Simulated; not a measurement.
Simulated powder pattern, Cu Kα1, λ = 1.54056 Å (kinematic, ideal powder, no thermal factors, no anomalous dispersion; the 30 strongest lines at most, above 1 %, up to 2θ = 90°):

```csv
2θ (°),d (Å),I/Imax (%)
18.92,4.686,6.9
20.95,4.238,14
26.31,3.385,41
29.45,3.031,26
32.62,2.743,100
33.55,2.669,55
42.12,2.144,32
42.64,2.119,15
43.77,2.066,7.2
45.47,1.993,4.0
46.20,1.963,5.3
49.77,1.830,6.5
49.91,1.826,6.2
50.71,1.799,16
52.44,1.743,34
52.66,1.737,18
56.35,1.631,9.7
58.02,1.588,9.5
59.09,1.562,5.0
62.18,1.492,17
64.09,1.452,7.7
65.04,1.433,5.5
68.35,1.371,7.2
68.42,1.370,5.4
73.79,1.283,3.9
76.00,1.251,6.0
80.93,1.187,5.0
83.76,1.154,6.2
85.98,1.130,6.8
89.94,1.090,5.2
```

The pattern belongs to a structure relaxed with HSE06 (plane waves, PAW).

Q: Which compound is it?
A. Mg2Ge, anti-fluorite
B. Na2S, anti-fluorite
C. K2S, anti-fluorite
D. GeS, Pnma (Ge on 4c, S on 4c)

A: D, GeS, Pnma (Ge on 4c, S on 4c)

Q: Give the lattice parameters.

A: a = 8.475 Å, b = 3.598 Å, c = 5.624 Å.

Symmetry was held in the HSE06 relaxation. The volume grew by 54 % in all from the guessed MnP-type starting cell, over a PBEsol relaxation and then the HSE06 one. The result is a hypothetical polymorph, not the layered Pnma structure that GeS usually takes.

Potentials: the later of the program's two PAW sets.
